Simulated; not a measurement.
Input:

Input:
```yaml
crystal:
  lattice:
    - [4.6074902651, 0.0, 0.0]
    - [-2.3037451326, 3.9902036173, 0.0]
    - [0.0, 0.0, 26.0]
  periodic: [true, true, false]
  atoms:
    - { symbol: Au, position: [0.0, 0.0, 0.5] }
    - { symbol: Ir, position: [0.3333333333, 0.6666666667, 0.5] }
    - { symbol: Ir, position: [0.6666666667, 0.3333333333, 0.5] }
kpoints:
  mp_grid: { grid: [12, 12, 1] }
basis: { xc_grid: 2 }
hamiltonian:
  xc: pbe
  pseudopotentials: { kind: paw }
scf:
  occupations: { method: gaussian, width: 0.1 }
relax:
  f_tol: 0.02
  max_steps: 150
  cell: {}
output:
  eigenvalues: true
```

Output (shortened):

```
Pseudopotential: Au, paw, valence charge 19
Pseudopotential: Ir, paw, valence charge 17
Functional definition: PBE
Crystal: 3 atoms, lattice volume = 478.005 Å³
Basis set: ecut = 420 eV, 9345 PW (Γ), exchange–correlation on 64×64×360 points (8 copies of the dense FFT grid, shifted against one another)
Bands: 32, of which v1, the nominal top of the filled ones, is band 27 counted from 1 (26 counted from 0)
Symmetry: 24 space group operations
Space group: P6/mmm (ITA 191), of the structure as read, at distance tolerance 7.8e-5 Å
k-points: 19 of 144
SCF 1 converged in 9 iterations: F = -37015.702922 eV  dr2 = 4.98e-11
relax step   1: F+E_penalty+E_count = -37015.70292172 eV  Δ(F+E_penalty+E_count) = +0.000e0 eV  max|allowed force component| = 2.776e-17 eV/Å  Δτ_max = 0.0000 Å  P = -4.355 N/m  Ω = 478.005 Å³  fix = [c, alpha, beta]  reactions: c  0.000 N/m  (9 SCF iters, …
Crystal: 3 atoms, lattice volume = 446.062 Å³
Basis set: ecut = 420 eV, 8745 PW (Γ), exchange–correlation on 64×64×360 points (8 copies of the dense FFT grid, shifted against one another)
SCF 2 converged in 9 iterations: F = -37015.756479 eV  dr2 = 2.95e-11
relax step   2: F+E_penalty+E_count = -37015.75647904 eV  Δ(F+E_penalty+E_count) = -5.356e-2 eV  max|allowed force component| = 3.547e-17 eV/Å  Δτ_max = 0.0000 Å  P = +3.741 N/m  Ω = 446.062 Å³  energy of the carried Pulay correction = +1.919e-3 eV  fix = [c, …
Crystal: 3 atoms, lattice volume = 460.410 Å³
Basis set: ecut = 420 eV, 8985 PW (Γ), exchange–correlation on 64×64×360 points (8 copies of the dense FFT grid, shifted against one another)
SCF 3 converged in 8 iterations: F = -37015.809508 eV  dr2 = 5.72e-10
relax step   3: F+E_penalty+E_count = -37015.80950794 eV  Δ(F+E_penalty+E_count) = -5.303e-2 eV  max|allowed force component| = 2.005e-17 eV/Å  Δτ_max = 0.0000 Å  P = -0.443 N/m  Ω = 460.410 Å³  energy of the carried Pulay correction = +1.041e-3 eV  fix = [c, …
Crystal: 3 atoms, lattice volume = 458.767 Å³
Basis set: ecut = 420 eV, 8925 PW (Γ), exchange–correlation on 64×64×360 points (8 copies of the dense FFT grid, shifted against one another)
SCF 4 converged in 6 iterations: F = -37015.810512 eV  dr2 = 1.35e-9
relax step   4: F+E_penalty+E_count = -37015.81051182 eV  Δ(F+E_penalty+E_count) = -1.004e-3 eV  max|allowed force component| = 3.392e-17 eV/Å  Δτ_max = 0.0000 Å  P = -0.014 N/m  Ω = 458.767 Å³  energy of the carried Pulay correction = +1.140e-3 eV  fix = [c, …
Crystal: 3 atoms, lattice volume = 458.767 Å³
the search or the solves at the SCF's close seem to have found levels that the self-consistency loop had missed (the run counts 1) …
SCF 5 converged in 6 iterations: F = -37015.809105 eV  dr2 = 6.54e-12
relax step   5: F+E_penalty+E_count = -37015.80910495 eV  Δ(F+E_penalty+E_count) = +1.407e-3 eV  max|allowed force component| = 6.476e-17 eV/Å  Δτ_max = 0.0000 Å  P = -0.003 N/m  Ω = 458.767 Å³  fix = [c, alpha, beta]  reactions: c  0.000 N/m  stress off …
SCF converged after 6 iterations
Free energy (F): -37015.809105 eV
Harris-Foulkes:  -37015.809105 eV  (|F-HF|=5.09e-11)
Internal energy: -37015.792212 eV  (E = F + TS)
E sigma→0 (E₀):  -37015.800658 eV
Entropy (-TS):   -0.016893 eV (-5.631 meV/atom)
Fermi energy:    -6.198425 eV
--- Per-component energies (eV) ---
  E_band       = -1916.337410
  E_kinetic    = 1841.762692
  E_local      = -89847.680468  (includes V_loc(G=0)·N_el)
  E_nonlocal   = 220.650013
  E_hartree    = 43780.918574
  E_xc         = -758.807247
  E_vxc        = -868.181957  (∫ρ·V_xc dr)
  E_paw        = -28152.803373  (= ΣΔE_a)
  E_vpaw       = -824.726107  (= ΣTr[D̂ρ^β])
  E_aug_tail   = 0.001563  (compensation charges beyond the density's cutoff)
  E_ewald      = 35900.166035
  E_smearing   = -0.016893  (= −TS)
  E_closure    =  0.000000  (closes the sum)
  Σ components = -37015.809105   (vs F -37015.809105, Δ=0.00e0)
--- Forces (eV/Å), atoms counted from 1 ---
  atom   1  Au     0.00000000     0.00000000     0.00000000
  atom   2  Ir     0.00000000     0.00000000     0.00000000
  atom   3  Ir     0.00000000     0.00000000     0.00000000
  max |Σ_I F_I| component: 1.85e-17 eV/Å
--- 2D stress c σ (N/m, compression-positive) ---
       -0.002783       0.000000       0.000000
        0.000000      -0.002783       0.000000
        0.000000       0.000000       0.000000
  P = ½ c Tr σ = -0.0028 N/m
--- Band table (eV; the first three rows and the last of 19) ---
  k-point 0: bands = ["-111.4788", "-97.9510", "-97.8931", "-63.0975", "-63.0975", "-62.5445", "-55.1866", "-55.1866", "-54.7599", "-54.7599", "-54.4363", "-54.3431", "-14.3213", "-10.7440", "-10.7440", "-10.0801", "-10.0801", "-9.3158", "-9.1712", "-9.1712", …
  k-point 1: bands = ["-111.4788", "-97.9502", "-97.8940", "-63.0976", "-63.0973", "-62.5445", "-55.1879", "-55.1803", "-54.7668", "-54.7582", "-54.4349", "-54.3445", "-14.2086", "-10.9213", "-10.8478", "-10.1430", "-10.1219", "-9.4317", "-9.2572", "-9.2126", …
  k-point 2: bands = ["-111.4788", "-97.9476", "-97.8966", "-63.0979", "-63.0966", "-62.5445", "-55.1916", "-55.1629", "-54.7859", "-54.7536", "-54.4309", "-54.3486", "-13.8809", "-11.4152", "-11.0562", "-10.2890", "-10.1969", "-9.5585", "-9.4372", "-9.1296", …
  k-point 18: bands = ["-111.4788", "-97.9222", "-97.9222", "-63.0961", "-63.0961", "-62.5443", "-55.2351", "-54.9722", "-54.9722", "-54.7178", "-54.3900", "-54.3900", "-12.6770", "-12.6770", "-12.4285", "-10.3556", "-10.3556", "-9.2499", "-8.9397", …
  ° read free of the cell's end (the report's vacuum.weakly_bound_levels)
--- Relaxed structure (4 steps of the walk, 4 accepted, 1 SCFs on fresh bases) ---
  F+E_penalty+E_count = -37015.80910495 eV   max|allowed force component| = 6.476e-17 eV/Å   (the final SCF, on the basis selected at the relaxed cell)
  cell:  # Å, volume = 458.7675 Å³
    - [4.513820905071452, 2.828057403805324e-11, 0.0]
    - [-2.2569104525602177, 3.909083571911004, 0.0]
    - [0.0, 0.0, 26.0]
  atoms:
    - { symbol: Au, position: [0.0, 0.0, 0.5000000000000001] }
    - { symbol: Ir, position: [0.3333333333333333, 0.6666666666666666, 0.5000000000000001] }
    - { symbol: Ir, position: [0.6666666666666667, 0.33333333333333337, 0.5000000000000001] }
```

Cost: around 3 core-minutes (rough) on shared cores.

The layer was typed in or built on a layer type; whether it exists free-standing was not checked. It is flat by the symmetry kept. The PBE relaxation kept the symmetry of its start; whether a distortion lowers the energy is not shown. No spin polarisation was allowed. Spin–orbit coupling is left out wherever it is not named.

Potentials: the later of the program's two PAW sets.

The program is a plane-wave DFT code.
